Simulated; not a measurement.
Starting cell, TaAs (NbAs type, space group I4_1md):

```
CELL_PARAMETERS angstrom
     -1.73153     1.73153     5.86650
      1.73153    -1.73153     5.86650
      1.73153     1.73153    -5.86650
ATOMIC_POSITIONS crystal
  Ta 0.99912 0.99912 0.00000
  Ta 0.74912 0.24912 0.50000
  As 0.41688 0.41688 0.00000
  As 0.16688 0.66688 0.50000
```

Scan: atom 2 (Ta, nearest neighbour As at 2.622 Å; its periodic images, 3.46 Å or more away, move with it) is displaced along Cartesian x, direction (1.000, 0.000, 0.000) in Cartesian axes, by s. The other atoms stay.

The numbers are results of PBE (plane waves to 420 eV, PAW, scalar-relativistic), not measurements. k mesh 15×15×15 (Γ-centred), Fermi-Dirac smearing 0.05 eV. E stands for the smeared free energy. With partly filled bands, energies and forces of such displacements shift with the k mesh and the smearing. At this level the bands of TaAs touch or barely overlap. Spin-orbit coupling is left out, though Ta is heavy. TaAs is run without spin polarisation. TaAs was relaxed with its symmetry unable to fall. ΔE is measured from the undisplaced structure. The last digit holds for this mesh only.

```
s (Å)   ΔE (meV/cell)
------  -------------
-0.790         3674.3
-0.632         2411.2
-0.474         1352.3
-0.316          586.7
-0.158          140.9
0.000             0.0
0.158           140.9
0.316           586.7
0.474          1352.3
0.632          2411.2
0.790          3674.3
```

What force constant k = d²E/ds² at s = 0 does the table give?

11 eV/Å². It is the second difference of the nearest points, corrected with the next pair.

With k = 11.36 eV/Å² from the forces, is the well harmonic out to s = 0.790 Å?

½ks² = 3545 meV/cell against the computed 3674 meV/cell, so the energy is close to the parabola's there. The well still isn't harmonic: by the table's second differences it first stiffens, then softens well below k at large s, and the two partly cancel in the energy.

(A displaced cell: forces are minus the slopes of the energy, force constants its curvatures, and phonons follow from these.)
